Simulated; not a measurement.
The relaxed structure here is a generated cell of MoP: the first start was made by a random draw of sites in a space group, and the end was not matched to a known phase here, so it may be hypothetical.

A relaxed structure of MoP. Space group P4₂/mmc (No. 131). Level of theory: PBE (plane waves to 420 eV, PAW, scalar-relativistic).

```cif
data_Mo2P2
_chemical_formula_sum 'Mo2 P2'
_space_group_name_H-M_alt 'P 1'
_space_group_IT_number 1
_cell_length_a 3.40849
_cell_length_b 3.40849
_cell_length_c 6.35273
_cell_angle_alpha 90.000
_cell_angle_beta 90.000
_cell_angle_gamma 90.000
loop_
_space_group_symop_operation_xyz
  'x, y, z'
loop_
_atom_site_label
_atom_site_type_symbol
_atom_site_fract_x
_atom_site_fract_y
_atom_site_fract_z
_atom_site_occupancy
Mo1 Mo 0.00000 0.00000 0.75000 1
Mo2 Mo 0.00000 0.00000 0.25000 1
P1 P 0.00000 0.50000 0.00000 1
P2 P 0.50000 0.00000 0.50000 1
```

For MoP, the volume per atom is 18.45 Å³, the density comes out as 5.71 g/cm³ and the band gap comes out as zero (metallic). The density of states at the Fermi level is about 0.88 states/eV/atom (0.05 eV Fermi–Dirac broadening, 14×14×8 k-mesh) and the shortest distances is Mo–P 2.33 Å; Mo–Mo 3.18 Å; P–P 3.41 Å. The k-mesh comes out as 14×14×8.

The result was computed without spin polarisation, so it doesn't test for magnetism.

The run could not lower the symmetry of its start; a shaken copy of this end point relaxes with PBE to Pm (No. 6) at a tolerance of 0.01 Å, Amm2 (No. 38) at 0.1 Å, 0.35 eV/atom lower.
